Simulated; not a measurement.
# CeTaN3: computed property card

CeTaN3:
```cif
data_CeN3Ta
_chemical_formula_sum 'Ce1 Ta1 N3'
_space_group_name_H-M_alt 'Pm-3m'
_space_group_IT_number 221
_space_group_name_Hall '-P 4 2 3'
_cell_length_a 4.03648
_cell_length_b 4.03648
_cell_length_c 4.03648
_cell_angle_alpha 90.000
_cell_angle_beta 90.000
_cell_angle_gamma 90.000
loop_
_atom_site_label
_atom_site_type_symbol
_atom_site_symmetry_multiplicity
_atom_site_Wyckoff_symbol
_atom_site_fract_x
_atom_site_fract_y
_atom_site_fract_z
_atom_site_occupancy
Ce1 Ce 1 a 0.00000 0.00000 0.00000 1
Ta1 Ta 1 b 0.50000 0.50000 0.50000 1
N1 N 3 c 0.00000 0.50000 0.50000 1
```

Space group Pm-3m (No. 221), cubic perovskite; conventional cell a = 4.036 Å, b = 4.036 Å, c = 4.036 Å, α = 90.00°, β = 90.00°, γ = 90.00°.

Method: r²SCAN in a plane-wave PAW code. Structure relaxed to zero pressure with the same functional. Other levels are named where they apply.

### Cell and energy

| Quantity | Result |
|---|---|
| Volume per atom | 13.15 Å³ |
| Density | 9.17 g/cm³ |
| Formation energy from the elements (no fitted shifts) | -1.27 eV/atom |

### Electronic structure

| Property | Result |
|---|---|
| Electronic character | no gap, with almost no states at the Fermi level (zero-gap or semimetallic) |
| Density of states at the Fermi level | 0.02 states/eV per atom (mean over ±0.08 eV) |
| Gap with spin–orbit coupling | none (metallic) |

### Magnetism

| Quantity | Value |
|---|---|
| Magnetic order | non-magnetic (starting moments vanished) |

### Mechanics

| Quantity | Result |
|---|---|
| Bulk modulus (Birch–Murnaghan fit) | 233 GPa |
| Pressure derivative B′ | 4.1 |
| Elastic constants (relaxed ions, GPa) | C11 = 477, C12 = 110, C44 = 94.1 |
| Mechanical stability | stable (all eigenvalues of C positive) |
| Hill bulk and shear moduli | 233 and 123 GPa |
| Young's modulus | 314 GPa |
| Poisson's ratio | 0.27 |
| Debye temperature from the elastic constants | 515 K |

### Charges

| Quantity | Value |
|---|---|
| Bader charges | Ce +2.09, Ta +2.71, N -1.60 e |

The start of the workflow was typed in or built on a structure type; neither database checked (COD, Materials Project) lists it. Whether it is the stable phase at ambient conditions was not checked. The r²SCAN relaxation kept the symmetry of its start; its stability against distortions is not shown here. The workflow began spin-polarised and lost its moments. The 4f shell is in the valence. No Hubbard U is applied. A small band overlap can be real or an error of a semilocal functional. As this level gives no gap, shear constants depend on the k-mesh and smearing (Fermi–Dirac, 0.1 eV here). The references are the lowest solids computed at this level, not always the standard phases (solids in place of the gases). Spin–orbit coupling is left out wherever it is not named.

Potentials: the earlier of the program's two PAW sets. The files were generated under PBE; for other functionals the program regenerates the frozen cores, and for LDA and PBEsol the local potential too.
